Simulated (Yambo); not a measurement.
Yambo run on TlCl (rock salt, space group Fm-3m, No. 225). The wavefunctions are PBE (stringent potentials; pw.x of Quantum ESPRESSO, ONCV potentials, without SOC) ones on a 4×4×4 mesh (14 occupied bands); a = 4.4765 Å, b = 4.4765 Å, c = 4.4765 Å, α = 60.00°, β = 60.00°, γ = 60.00°.

Yambo input:

```
rim_cut
gw0
dyson
el_el_corr
HF_and_locXC
ppa
em1d
RandQpts= 1000000
RandGvec= 1 Ry
EXXRLvcs= 90.4 Ry
VXCRLvcs= 361.6 Ry
Chimod= "HARTREE"
% BndsRnXp
 5 | 288 |
%
NGsBlkXp= 9 Ry
% LongDrXp
 1.0 | 1.0 | 1.0 |
%
PPAPntXp= 27.2114 eV
% GbndRnge
 1 | 288 |
%
GTermKind= "BG"
DysSolver= "n"
ExtendOut
% QPkrange
 3 | 3 | 14 | 15 |
%
```

k points by index: 3 = L.

The o-*.qp file then holds:

```
#    K-point    Band    Eo [eV]    E [eV]    E-Eo [eV]    Vxc [eV]    Vnlxc [eV]    Sc|Eo [eV]    Sc|E [eV]    dSc/dw|Eo [eV]    Re(Z)    Im(Z)
#
    3    14    0.000000    -1.201634    -1.201634    -14.92559    -17.45031    1.033975    1.323087    -6.546590    0.806071    -0.001221
    3    15    2.243363    2.415152    0.171788    -8.410950    -5.043188    -3.163626    -3.195974    -5.121193    0.841607    -0.001112
```
(The two width columns are left out.) Convergence of these settings isn't established.

Geometry relaxed with PBEsol.

This is not the ordinary phase of the substance; no match was found in the copy of COD used, and its stability was not checked.
